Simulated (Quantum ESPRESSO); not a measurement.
## Al6MgGaSP7 (one run as intended and one with a planted mistake)

A calculation, not a measurement. The program is pw.x of Quantum ESPRESSO 7.5 (plane-wave density functional theory). The cell is made up: 16 atoms on a doubled zincblende/diamond lattice, with randomly drawn elements, strain and displacements, not relaxed. PseudoDojo standard norm-conserving files (v0.5 for PBE, v0.4.1 for LDA and PBEsol) set the functional; there is no spin polarisation, spin-orbit coupling or dispersion term, and the masses in the input are unused placeholders.

Intended input:

```
&control calculation='scf', pseudo_dir='./dojo.nc.sr.pbe.v0_5.standard.upf', outdir='./o', disk_io='low', tprnfor=.true., tstress=.true. /
&system ibrav=0, nat=16, ntyp=5, nbnd=47, ecutwfc=84.00895049, nosym=.true., tot_charge=0,
 occupations='smearing', smearing='fd', degauss=0.0018374661
/
&electrons conv_thr=7.350e-09, electron_maxstep=60, /
ATOMIC_SPECIES
Al 1.0 Al.upf
Ga 1.0 Ga.upf
Mg 1.0 Mg.upf
P 1.0 P.upf
S 1.0 S.upf
CELL_PARAMETERS angstrom
5.6664 -0.063 0.0419
-0.063 5.5874 0.0549
0.0838 0.1098 11.1476
ATOMIC_POSITIONS angstrom
Al -0.0103 0.0084 0.0182
Al -0.0236 2.7669 2.8231
Mg 2.8646 -0.0678 2.8319
Al 2.7622 2.7118 -0.0112
Al 0.0546 0.0474 5.5192
Ga 0.0602 2.9488 8.3701
Al 2.9342 0.0463 8.3402
Al 2.8245 2.8356 5.5605
S 1.3716 1.3988 1.3447
P 1.3573 4.2627 4.1337
P 4.3267 1.3916 4.2727
P 4.2367 4.1546 1.4745
P 1.4245 1.4446 6.965
P 1.5037 4.2567 9.822
P 4.2931 1.4436 9.8256
P 4.2717 4.158 6.9984
K_POINTS automatic
4 4 2 1 1 1
```

The log is shortened where brackets say so; the opening notice, blank lines, dates and the lines on written files are dropped, and the path of the files is cut. It prints rydbergs, bohrs and kilobars, and counts compression as positive stress. Where no state is partly filled, the Fermi energy that it prints is only some level between the filled and the empty states on the mesh, and need not lie in the true gap.

Log of the intended run:

```
     Program PWSCF v.7.5
     Parallel version (MPI & OpenMP), running on       4 processor cores
     Number of MPI processes:                 4
     Threads/MPI process:                     1
     [start-up lines left out]
     bravais-lattice index     =            0
     lattice parameter (alat)  =      10.7089  a.u.
     unit-cell volume          =    2381.0780 (a.u.)^3
     number of atoms/cell      =           16
     number of atomic types    =            5
     number of electrons       =        82.00
     number of Kohn-Sham states=           47
     kinetic-energy cutoff     =      84.0090  Ry
     charge density cutoff     =     336.0358  Ry
     scf convergence threshold =      7.3E-09
     mixing beta               =       0.7000
     number of iterations used =            8  plain     mixing
     Exchange-correlation= PBE
                           (   1   4   3   4   0   0   0)
     [axes and pseudopotential details left out]
   Cartesian axes
     site n.     atom                  positions (alat units)
         1        Al     tau(   1) = (  -0.0018176   0.0014823   0.0032116  )
         2        Al     tau(   2) = (  -0.0041645   0.4882559   0.4981732  )
         3        Mg     tau(   3) = (   0.5054964  -0.0119642   0.4997260  )
         4        Al     tau(   4) = (   0.4874265   0.4785328  -0.0019764  )
         5        Al     tau(   5) = (   0.0096349   0.0083644   0.9739355  )
         6        Ga     tau(   6) = (   0.0106231   0.5203546   1.4770143  )
         7        Al     tau(   7) = (   0.5177782   0.0081702   1.4717381  )
         8        Al     tau(   8) = (   0.4984202   0.5003789   0.9812234  )
         9        S      tau(   9) = (   0.2420369   0.2468367   0.2372900  )
        10        P      tau(  10) = (   0.2395135   0.7522095   0.7294458  )
        11        P      tau(  11) = (   0.7635032   0.2455661   0.7539742  )
        12        P      tau(  12) = (   0.7476215   0.7331339   0.2601949  )
        13        P      tau(  13) = (   0.2513718   0.2549187   1.2290659  )
        14        P      tau(  14) = (   0.2653477   0.7511507   1.7332212  )
        15        P      tau(  15) = (   0.7575740   0.2547422   1.7338565  )
        16        P      tau(  16) = (   0.7537977   0.7337338   1.2349598  )
     number of k points=    16  Fermi-Dirac smearing, width (Ry)=  0.0018
                       cart. coord. in units 2pi/alat
        k(    1) = (   0.1254993   0.1269666   0.1248940), wk =   0.1250000
        k(    2) = (   0.1274070   0.1294859  -0.1293212), wk =   0.1250000
     [further k points left out]
     Dense  grid:   247781 G-vectors     FFT dimensions: (  64,  64, 125)
     Estimated max dynamical RAM per process >     507.56 MB
     Estimated total dynamical RAM >       1.81 GB
     Initial potential from superposition of free atoms
     starting charge      81.9808, renormalised to      82.0000
     Starting wfcs are   70 randomized atomic wfcs
     total cpu time spent up to now is        4.5 secs
     per-process dynamical memory:   355.5 Mb
     Self-consistent Calculation
     iteration #  1     ecut=    84.01 Ry     beta= 0.70
     Davidson diagonalization with overlap
     ethr =  1.00E-02,  avg # of iterations =  4.0
     total cpu time spent up to now is       12.8 secs
     total energy              =    -418.93265278 Ry
     estimated scf accuracy    <       0.82908303 Ry
     iteration #  2     ecut=    84.01 Ry     beta= 0.70
     Davidson diagonalization with overlap
     ethr =  1.01E-03,  avg # of iterations =  5.0
     total cpu time spent up to now is       20.7 secs
     total energy              =    -419.10609902 Ry
     estimated scf accuracy    <       0.34724026 Ry
     [iterations 3 to 12 left out]
     iteration # 13     ecut=    84.01 Ry     beta= 0.70
     Davidson diagonalization with overlap
     ethr =  1.07E-11,  avg # of iterations =  4.9
     total cpu time spent up to now is      111.2 secs
     total energy              =    -419.20933064 Ry
     estimated scf accuracy    <       0.00000002 Ry
     iteration # 14     ecut=    84.01 Ry     beta= 0.70
     Davidson diagonalization with overlap
     ethr =  1.07E-11,  avg # of iterations =  2.0
     total cpu time spent up to now is      117.7 secs
     End of self-consistent calculation
     [lines on levels left out]
     the Fermi energy is     5.4471 ev
!    total energy              =    -419.20933064 Ry
     estimated scf accuracy    <          1.7E-09 Ry
     smearing contrib. (-TS)   =      -0.00000000 Ry
     internal energy E=F+TS    =    -419.20933064 Ry
     The total energy is F=E-TS. E is the sum of the following terms:
     one-electron contribution =    -215.09110393 Ry
     hartree contribution      =     140.01394081 Ry
     xc contribution           =    -105.51892454 Ry
     ewald contribution        =    -238.61324297 Ry
     convergence has been achieved in  14 iterations
     Forces acting on atoms (cartesian axes, Ry/au):
     atom    1 type  1   force =    -0.00765683   -0.02016209   -0.02272334
     atom    2 type  1   force =    -0.00735202    0.03267032    0.00269734
     atom    3 type  3   force =     0.03339807    0.04063702   -0.01804340
     atom    4 type  1   force =     0.03509472    0.02640032    0.01117848
     atom    5 type  1   force =     0.00058066   -0.00572786    0.00771061
     atom    6 type  2   force =    -0.00384744   -0.01650768   -0.00002523
     atom    7 type  1   force =     0.00466715    0.00137572   -0.00948802
     atom    8 type  1   force =     0.00044309    0.00199201   -0.00628257
     atom    9 type  5   force =    -0.00792307    0.00716022    0.00446198
     atom   10 type  4   force =    -0.03125867   -0.05893474    0.04856856
     atom   11 type  4   force =    -0.01439195    0.00755324   -0.00066596
     atom   12 type  4   force =     0.00899537   -0.04536911   -0.02603301
     atom   13 type  4   force =     0.01358724   -0.00584459    0.01036117
     atom   14 type  4   force =    -0.01988822    0.01921145    0.00032211
     atom   15 type  4   force =     0.00784581   -0.00752572   -0.00838626
     atom   16 type  4   force =    -0.01229390    0.02307149    0.00634755
     Total force =     0.140788     Total SCF correction =     0.000137
     Computing stress (Cartesian axis) and pressure
          total   stress  (Ry/bohr**3)                   (kbar)     P=      -26.04
  -0.00020077   0.00011746  -0.00010089          -29.53       17.28      -14.84
   0.00011746  -0.00017097  -0.00009992           17.28      -25.15      -14.70
  -0.00010089  -0.00009992  -0.00015937          -14.84      -14.70      -23.44
     init_run     :      4.29s CPU      4.43s WALL (       1 calls)
     electrons    :    112.48s CPU    113.19s WALL (       1 calls)
     forces       :      1.60s CPU      1.63s WALL (       1 calls)
     stress       :      4.74s CPU      4.86s WALL (       1 calls)
     [timing details left out]
     PWSCF        :   2m 3.23s CPU   2m 4.31s WALL
     JOB DONE.
```

A second run has one planted mistake: the files are those of another functional. The input lines that differ, file-writing options aside:

```
- &control calculation='scf', pseudo_dir='./dojo.nc.sr.pbe.v0_5.standard.upf', outdir='./o', disk_io='low', tprnfor=.true., tstress=.true. /
+ &control calculation='scf', pseudo_dir='./dojo.nc.sr.lda.v0_4_1.standard.upf', outdir='./o', disk_io='low', tprnfor=.true., tstress=.true. /
```

Its log:

```
     Program PWSCF v.7.5
     Parallel version (MPI & OpenMP), running on       4 processor cores
     Number of MPI processes:                 4
     Threads/MPI process:                     1
     [start-up lines left out]
     bravais-lattice index     =            0
     lattice parameter (alat)  =      10.7089  a.u.
     unit-cell volume          =    2381.0780 (a.u.)^3
     number of atoms/cell      =           16
     number of atomic types    =            5
     number of electrons       =        82.00
     number of Kohn-Sham states=           47
     kinetic-energy cutoff     =      84.0090  Ry
     charge density cutoff     =     336.0358  Ry
     scf convergence threshold =      7.3E-09
     mixing beta               =       0.7000
     number of iterations used =            8  plain     mixing
     Exchange-correlation= SLA  PW   NOGX NOGC
                           (   1   4   0   0   0   0   0)
     [axes and pseudopotential details left out]
   Cartesian axes
     site n.     atom                  positions (alat units)
         1        Al     tau(   1) = (  -0.0018176   0.0014823   0.0032116  )
         2        Al     tau(   2) = (  -0.0041645   0.4882559   0.4981732  )
         3        Mg     tau(   3) = (   0.5054964  -0.0119642   0.4997260  )
         4        Al     tau(   4) = (   0.4874265   0.4785328  -0.0019764  )
         5        Al     tau(   5) = (   0.0096349   0.0083644   0.9739355  )
         6        Ga     tau(   6) = (   0.0106231   0.5203546   1.4770143  )
         7        Al     tau(   7) = (   0.5177782   0.0081702   1.4717381  )
         8        Al     tau(   8) = (   0.4984202   0.5003789   0.9812234  )
         9        S      tau(   9) = (   0.2420369   0.2468367   0.2372900  )
        10        P      tau(  10) = (   0.2395135   0.7522095   0.7294458  )
        11        P      tau(  11) = (   0.7635032   0.2455661   0.7539742  )
        12        P      tau(  12) = (   0.7476215   0.7331339   0.2601949  )
        13        P      tau(  13) = (   0.2513718   0.2549187   1.2290659  )
        14        P      tau(  14) = (   0.2653477   0.7511507   1.7332212  )
        15        P      tau(  15) = (   0.7575740   0.2547422   1.7338565  )
        16        P      tau(  16) = (   0.7537977   0.7337338   1.2349598  )
     number of k points=    16  Fermi-Dirac smearing, width (Ry)=  0.0018
                       cart. coord. in units 2pi/alat
        k(    1) = (   0.1254993   0.1269666   0.1248940), wk =   0.1250000
        k(    2) = (   0.1274070   0.1294859  -0.1293212), wk =   0.1250000
     [further k points left out]
     Dense  grid:   247781 G-vectors     FFT dimensions: (  64,  64, 125)
     Estimated max dynamical RAM per process >     507.56 MB
     Estimated total dynamical RAM >       1.81 GB
     Initial potential from superposition of free atoms
     starting charge      81.9831, renormalised to      82.0000
     Starting wfcs are   70 randomized atomic wfcs
     total cpu time spent up to now is        4.6 secs
     per-process dynamical memory:   355.5 Mb
     Self-consistent Calculation
     iteration #  1     ecut=    84.01 Ry     beta= 0.70
     Davidson diagonalization with overlap
     ethr =  1.00E-02,  avg # of iterations =  4.0
     Threshold (ethr) on eigenvalues was too large:
     Diagonalizing with lowered threshold
     Davidson diagonalization with overlap
     ethr =  9.98E-04,  avg # of iterations =  1.2
     total cpu time spent up to now is       18.8 secs
     total energy              =    -419.52561843 Ry
     estimated scf accuracy    <       0.82764501 Ry
     iteration #  2     ecut=    84.01 Ry     beta= 0.70
     Davidson diagonalization with overlap
     ethr =  1.01E-03,  avg # of iterations =  4.4
     total cpu time spent up to now is       26.6 secs
     total energy              =    -419.66481900 Ry
     estimated scf accuracy    <       0.36361953 Ry
     [iterations 3 to 12 left out]
     iteration # 13     ecut=    84.01 Ry     beta= 0.70
     Davidson diagonalization with overlap
     ethr =  1.65E-11,  avg # of iterations =  4.0
     total cpu time spent up to now is      114.9 secs
     total energy              =    -419.77410146 Ry
     estimated scf accuracy    <       0.00000001 Ry
     iteration # 14     ecut=    84.01 Ry     beta= 0.70
     Davidson diagonalization with overlap
     ethr =  1.43E-11,  avg # of iterations =  1.8
     total cpu time spent up to now is      121.5 secs
     End of self-consistent calculation
     [lines on levels left out]
     the Fermi energy is     5.1522 ev
!    total energy              =    -419.77410146 Ry
     estimated scf accuracy    <          2.0E-09 Ry
     smearing contrib. (-TS)   =      -0.00000000 Ry
     internal energy E=F+TS    =    -419.77410146 Ry
     The total energy is F=E-TS. E is the sum of the following terms:
     one-electron contribution =    -216.38796242 Ry
     hartree contribution      =     139.74668902 Ry
     xc contribution           =    -104.51958509 Ry
     ewald contribution        =    -238.61324297 Ry
     convergence has been achieved in  14 iterations
     Forces acting on atoms (cartesian axes, Ry/au):
     atom    1 type  1   force =    -0.00794602   -0.01941843   -0.02118788
     atom    2 type  1   force =    -0.00778128    0.03159559    0.00356541
     atom    3 type  3   force =     0.03173634    0.03846127   -0.01708184
     atom    4 type  1   force =     0.03302298    0.02498980    0.01000181
     atom    5 type  1   force =    -0.00027182   -0.00550573    0.00757244
     atom    6 type  2   force =    -0.00455184   -0.01594401   -0.00006510
     atom    7 type  1   force =     0.00431079    0.00071701   -0.00831670
     atom    8 type  1   force =     0.00085220    0.00155694   -0.00493704
     atom    9 type  5   force =    -0.00802111    0.00718673    0.00307475
     atom   10 type  4   force =    -0.03010971   -0.05645401    0.04649276
     atom   11 type  4   force =    -0.01229295    0.00765288   -0.00085225
     atom   12 type  4   force =     0.00973140   -0.04310882   -0.02524987
     atom   13 type  4   force =     0.01137993   -0.00308611    0.01131702
     atom   14 type  4   force =    -0.02081542    0.01587893   -0.00265007
     atom   15 type  4   force =     0.00938903   -0.00494293   -0.00994296
     atom   16 type  4   force =    -0.00863251    0.02042088    0.00825952
     Total force =     0.133959     Total SCF correction =     0.000151
     Computing stress (Cartesian axis) and pressure
          total   stress  (Ry/bohr**3)                   (kbar)     P=      -59.71
  -0.00043121   0.00011245  -0.00009671          -63.43       16.54      -14.23
   0.00011245  -0.00039857  -0.00009307           16.54      -58.63      -13.69
  -0.00009671  -0.00009307  -0.00038784          -14.23      -13.69      -57.05
     init_run     :      4.17s CPU      4.31s WALL (       1 calls)
     electrons    :    116.00s CPU    116.98s WALL (       1 calls)
     forces       :      1.69s CPU      1.73s WALL (       1 calls)
     stress       :      4.66s CPU      4.81s WALL (       1 calls)
     [timing details left out]
     PWSCF        :   2m 6.81s CPU   2m 8.17s WALL
     JOB DONE.
```

```
                                            intended run  run with the mistake
                          free energy (eV)     -5703.634             -5711.318
                    smearing term -TS (eV)        0.0000                0.0000
                            pressure (GPa)         -2.60                 -5.97
            largest force component (eV/Å)         1.515                 1.451
largest change of a force component (eV/Å)                               0.094
                                iterations            14                    14
```

For scale, a rerun of the intended cell at a cutoff of 1437 eV and k mesh 6 x 6 x 4 moved values by no more than 0.009 eV in energy, 0.02 GPa in stress and 0.006 eV/Å in force. Files of another functional have another zero of energy, so the energy change says nothing on stability.